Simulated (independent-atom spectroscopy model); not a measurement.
Simulated ion backscattering from a thin film (Rutherford cross sections with L'Ecuyer screening, mean atomic weights, no energy loss or resonances); ideal resolution, and atoms about as light as the ion give no peak. Conditions: 2 MeV ⁴He ions, scattering angle 170°.

Problem. Which composition gives this spectrum?

```
energy (keV)  relative intensity
        1497                37.4
        1607                20.5
        1749               100.0
        1819                46.1
```

In this model the signal per atom, relative to the largest, is 0.135 for the peak at 1497, 0.222 for the peak at 1607, 0.543 for the peak at 1749, 1.00 for the peak at 1819.

A. Er₂Mn₁₂Sn₃Ge₄
B. ErMn₆Sn₄Ge₂
C. Er₂Mn₄Sn₈Ge₃
D. Er₂Mn₁₂Sn₅Ge₄

Solution. B. Assignments: 1497 Mn, 1607 Ge, 1749 Sn, 1819 Er. Intensity over signal per atom gives Mn 37.4/0.135 ≈ 280, Ge 20.5/0.222 ≈ 92, Sn 100.0/0.543 ≈ 180, Er 46.1/1.00 ≈ 46, in the ratio 6 : 2 : 4 : 1.
